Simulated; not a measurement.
With DFT-LDA with PAW potentials, AlCl3 in the monoclinic phase (C2/m; Al on 4g, Cl on 4i, Cl on 8j) relaxes to a = 5.845 Å, b = 10.117 Å, c = 5.989 Å, β = 108.4°. Al has 6 nearest neighbours from 2.30 Å (octahedral); Cl on 4i has 2 nearest neighbours from 2.30 Å (bent); Cl on 8j has 2 nearest neighbours from 2.30 Å (bent). Against the elements it lies at -1.56 eV/atom, with no fitted shifts.

The Kohn–Sham gap is 4.91 eV (indirect). The electron mass is 0.66, 0.84, 1.3 mₑ (principal values). The hole mass is 0.87, 1.4, 2.7 mₑ (principal values).

An equation-of-state fit gives a bulk modulus of 18.4 GPa. The elastic constants imply a Debye temperature near 270 K. Born charges are Al +2.85, Cl -0.95 e. The phonon dispersion is stable (no imaginary branch). Without the LO–TO term the highest mode at Γ lies at 453 cm^-1.

The workflow started from a Materials Project entry (that database holds measured and hypothetical structures alike); the Crystallography Open Database files this formula in space group No. 12, but the cells were not matched. Whether it is the stable phase at ambient conditions was not checked. Symmetry was held in the LDA relaxation. A crystal of weakly bound layers computed without a dispersion correction: the cell and the soft elastic constants depend strongly on that. The references are the lowest solids computed at this level, not always the standard phases (solids in place of the gases).

Potentials: the earlier of the program's two PAW sets. The files were generated under PBE; for other functionals the program regenerates the frozen cores, and for LDA and PBEsol the local potential too.
